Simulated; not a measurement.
## Energy ranking of DyAgH2 structures

All numbers below come from DFT PBE, scalar-relativistic, plane waves, PAW, and for the lanthanide a 4f-in-core norm-conserving potential. All cells share a 630 eV cutoff and Γ-centred k meshes spaced at most about 0.3 Å⁻¹ (about 0.25 or finer for metals, 2π included). No spin polarisation.

Formation energies are uncorrected and refer to the elements' standard structures at the same level (H₂ as a molecule).

These are static total energies at zero pressure. The comparison covers the computed candidates alone. For metals, differences of a few meV/atom aren't resolved. With hydrogen, zero-point motion can shift formation energies by some tens of meV/atom.

Invented guesses were relaxed alike, and ends that match in structure were merged. ΔE counts from the first row. Coordination counts H atoms around Ag and Dy (those within 1.25 times the shortest such distance or 1.15 times the sum of covalent radii, 1.27 where that leaves under three; a plus sign parts nearer from farther groups; the shortest distance is added where it exceeds 1.18 times the sum of covalent radii). The ends were matched against large subsets of the Crystallography Open Database and the Materials Project, so a missing match doesn't prove that a structure is unreported.

| # | reached from | type and space group | atoms | Å³/atom | coordination | ΔE (meV/atom) | gap on mesh (eV) | in databases |
| --- | --- | --- | --- | --- | --- | --- | --- | --- |
| 1 | random cell | I4_1/amd (No. 141) | 8 | 13.1 | Dy 6, Ag 4 | 0 | 0.00 | no match |
| 2 | NdInCo2 type (Pmma) | Pmma (No. 51) | 8 | 12.8 | Dy 1+6, Ag 2+2 | 48 | 0.00 | no match |
| 3 | YbGa2Pd type (Cmcm) | Cmcm (No. 63) | 8 | 15.3 | Dy 6, Ag 6+4 from 2.9 Å | 48 | 0.00 | no match |
| 4 | LaSb2Au type (P4/nmm) | P4/nmm (No. 129) | 8 | 13.6 | Dy 5+4, Ag 4+2 from 3.3 Å | 94 | 0.00 | no match |
| 5 | random cell | P4/mmm (No. 123) | 4 | 12.6 | Dy 8, Ag 4 | 117 | 0.00 | no match |

The lowest: Space group I4_1/amd (No. 141), tetragonal, a = 4.342 Å, c = 11.083 Å. Around Dy lie 6 H at 2.22–2.24 Å, 4 Ag at 3.07 Å, 4 Dy at 3.52 Å and 4 Ag at 3.52 Å; around Ag lie 4 H at 2.24 Å, 4 Dy at 3.07 Å, 2 H at 3.32 Å, 4 Dy at 3.52 Å and 4 Ag at 3.52 Å; around H lie 3 Dy at 2.22–2.24 Å and 2 Ag at 2.24 Å. Its energy over the elements is −0.33 eV/atom. A negative formation energy is needed for stability but isn't enough: competing phases decide. An observed structure of this formula, if there is one, may be missing.

```
Dy Ag H
1.0
    -2.17122    2.17122    5.54157
     2.17122   -2.17122    5.54157
     2.17122    2.17122   -5.54157
Dy Ag H
2 2 4
Direct
  0.00000 0.00000 0.00000
  0.75000 0.25000 0.50000
  0.50000 0.50000 0.00000
  0.25000 0.75000 0.50000
  0.20032 0.20032 0.00000
  0.79968 0.79968 0.00000
  0.54968 0.04968 0.50000
  0.95032 0.45032 0.50000
```

The second: Space group Pmma (No. 51), orthorhombic, a = 4.936 Å, b = 3.566 Å, c = 5.817 Å. Dy has 1 H at 2.19 Å, 6 H at 2.45–2.47 Å, 2 Ag at 3.03 Å and 4 Ag at 3.24 Å; around Ag lie 2 H at 2.13 Å, 2 H at 2.55 Å, 2 Ag at 2.81 Å, 2 Dy at 3.03 Å and 4 Dy at 3.24 Å; H on a site of symmetry 2/m has 6 H at 2.41–2.47 Å, 4 Dy at 2.45 Å and 2 Ag at 2.55 Å; H on a site of symmetry mm2 is surrounded by 2 Ag at 2.13 Å, 1 Dy at 2.19 Å, 4 H at 2.41 Å and 2 Dy at 2.47 Å. Counting H atoms around Ag and Dy, the first has Dy 6, Ag 4 and the second has Dy 1+6, Ag 2+2. Cells relaxed within their symmetry can be saddle points.

```
Dy Ag H
1.0
     4.93633    0.00000    0.00000
     0.00000    3.56592    0.00000
     0.00000    0.00000    5.81665
Dy Ag H
2 2 4
Direct
  0.25000 0.50000 0.80484
  0.75000 0.50000 0.19516
  0.25000 0.00000 0.38401
  0.75000 0.00000 0.61599
  0.50000 0.00000 0.00000
  0.00000 0.00000 0.00000
  0.25000 0.50000 0.18213
  0.75000 0.50000 0.81787
```

Some types were kept out of the candidates beforehand, so the set may lack a known form.

The lanthanide is trivalent by construction, without f bands, f moments or other valences. The reference runs of the other elements, and any phases without the lanthanide, used 420 eV, which shifts energies against them by under 10 meV/atom. The lanthanide's reference is the lowest of its hcp, dhcp and fcc cells.
